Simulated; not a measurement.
Each is relaxed and computed with plane-wave PAW PBEsol. Which is the only metal?
A. SiC, P6_222 (Si on 3d, C on 3c)
B. WO3, P-42_1m (W on 4e, O on 4e, O on 8f)
C. Si2W, MoSi2 or CaC2 type
D. SiBi2O5, Cmc2_1 (Pearson symbol oS32)

C, Si2W, MoSi2 or CaC2 type. Si2W: metal; SiC: gap 0.77 eV (indirect); WO3: gap 1.17 eV; SiBi2O5: gap 2.70 eV. Typed or built starts, not in the databases checked: SiC, P6_222 (Si on 3d, C on 3c). Not the usual ambient phase: SiC, P6_222 (Si on 3d, C on 3c). Standing as an ambient phase not checked: WO3, P-42_1m (W on 4e, O on 4e, O on 8f); SiBi2O5, Cmc2_1 (Pearson symbol oS32). All cells were relaxed under the symmetry of their starts (and spin orders); stability against distortions was not tested throughout. Rows with no word on spin ran without spin polarisation. Scalar-relativistic: spin–orbit coupling is off unless named, which matters more the heavier the elements.

Potentials: the later of the program's two PAW sets.
